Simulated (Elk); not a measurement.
**Turning relativity up and down in In2Au**

```xyz
3
Lattice="0.0000 3.2510 3.2510 3.2510 0.0000 3.2510 3.2510 3.2510 0.0000" Properties=species:S:1:pos:R:3 pbc="T T T"
In    1.6255    1.6255    1.6255
In    4.8765    4.8765    4.8765
Au    0.0000    0.0000    0.0000
```

The cell is entry 9009001 of the Crystallography Open Database, unrelaxed.

Computed with Elk 11.2.3 (with local patches); functional PBEsol, with spin–orbit coupling. Settings: a Γ-centred 8×8×8 k mesh, Fermi–Dirac smearing of 0.054 eV, R·Kmax = 7.5, lmax = 8, sphere radii In 2.43, Au 2.62 bohr, no spin polarisation. Methods: all-electron APW+lo with Dirac cores.

Elk adds spin–orbit coupling in a second variation, which leaves splittings of heavy p states low (gaps of thallium halides came out 0.2 eV above those of Dirac's equation). Elk's basis wasn't converged run by run.

The speed of light is multiplied by the factor in the first column at a fixed cell: 100 is the non-relativistic limit, and factors under 1 make relativity stronger than in nature. Core levels are depths below the Fermi level (valence top where gapped).

| c/c0 | Au 5s (eV) | Au 4p splitting (eV) | sphere electrons − Z, Au |
| --- | --- | --- | --- |
| 1 | 106.7 | 97.21 | -1.075 |
| 2 | 87.7 | 19.83 | -1.120 |
| 3 | ? | 8.52 | -1.124 |
| 100 | 82.7 | 0.01 | ? |

(1) Give the missing entry: row "100", column "sphere electrons − Z, Au".

(2) Fill in "Au 5s (eV)" for the row "3".

(3) One more run gave Au 5s (eV) = 120.0, Au 4p splitting (eV) = 151.98, sphere electrons − Z, Au = -1.034. By which factor was the speed of light scaled?

(4) How does the Au 4p splitting scale with c?

Answers

(1) -1.128.

(2) 84.9.

(3) 0.85. 

(4) From c/c0 = 1 to 3 it falls from 97.21 to 8.52 eV, a power of c^-2.22. First-order theory gives c^−2; the excess comes from higher orders in (Z/c)², which pull the p1/2 state in.

Time and hardware: 5 timed runs behind this (inputs of 3 atoms) needed 2.8 to 3.3 min of wall time each (median 2.8 min), on one thread of Arm Neoverse V1. Launch command: `OMP_NUM_THREADS=1 elk`. The hosts were shared with other jobs, which can slow a run.
